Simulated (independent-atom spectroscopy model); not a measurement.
**X-ray reflectivity of ZnO / Pt / AlAs / SiC**

Calculated: specular X-ray reflectivity by Parratt recursion with Névot-Croce roughness and Henke factors; no beam divergence or background; θ is the grazing angle of incidence, not 2θ. Photon energy 6930.3 eV; layers from the top.

```tsv
layer	density (g/cm³)	thickness (nm)	roughness of its top (nm)
ZnO	5.23	19.7	0.43
Pt	21.08	22.8	0.86
AlAs	3.33	31.3	0.63
SiC	3.21	substrate	0.42
```

(θ (°), log₁₀ R): (0.070, 0.00), (0.090, -0.01), (0.110, -0.01), (0.130, -0.01), (0.150, -0.01), (0.170, -0.01), (0.190, -0.01), (0.210, -0.02), (0.230, -0.02), (0.250, -0.02), (0.270, -0.02), (0.290, -0.03), (0.310, -0.03), (0.330, -0.04), (0.350, -0.06), (0.370, -0.08), (0.390, -0.14), (0.410, -0.30), (0.430, -0.50), (0.450, -0.29), (0.470, -0.18), (0.490, -0.16), (0.510, -0.18), (0.530, -0.22), (0.550, -0.29), (0.570, -0.36), (0.590, -0.38), (0.610, -0.36), (0.630, -0.35), (0.650, -0.38), (0.670, -0.47), (0.690, -0.64), (0.710, -0.87), (0.730, -1.06), (0.750, -1.23), (0.770, -1.39), (0.790, -1.55), (0.810, -1.65), (0.830, -1.54), (0.850, -1.38), (0.870, -1.34), (0.890, -1.44), (0.910, -1.72), (0.930, -2.20), (0.950, -2.66), (0.970, -2.61), (0.990, -2.52), (1.010, -2.34), (1.030, -2.12), (1.050, -1.99)

The reflectivity stays below one half from 0.57° on. Away from its ends the grid shows 4 minima deeper than 0.02 in log₁₀ R, and log₁₀ R is -2.0 at 1.05°. Above the critical angle this step would barely resolve the fastest fringes.
